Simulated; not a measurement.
With the unnamed program at the PBEsol level (PAW), Ti₃AlC in the anti-perovskite structure (Pm-3m) relaxes to a = 4.140 Å. Al has 12 nearest neighbours from 2.93 Å (cuboctahedral); C has 6 nearest neighbours from 2.07 Å (octahedral). Against the elements it lies at -0.63 eV/atom, with no fitted shifts.

Electronic character: metallic (no gap).

The bulk modulus is 163 GPa. The relaxed-ion elastic constants in GPa are C11 = 336, C12 = 76.8, C44 = 88.3. The elastic constants imply a Debye temperature near 669 K. The highest mode at Γ lies at 707 cm⁻¹.

The workflow started from a Materials Project entry (that database holds measured and hypothetical structures alike); the Crystallography Open Database copy checked does not list it. Whether it is the stable phase at ambient conditions was not checked. The cell was relaxed with PBEsol under the symmetry of its start; of distortions, only those at the zone centre were tested. The run is not spin-polarised. As this level gives no gap, shear constants depend on the k-mesh and smearing (Fermi–Dirac, 0.1 eV here). As this level gives no gap, phonon frequencies hold no LO–TO term and depend on the k-mesh and smearing (Fermi–Dirac, 0.1 eV here). The references are the lowest solids computed at this level, not always the standard phases.

Potentials: the later of the program's two PAW sets.
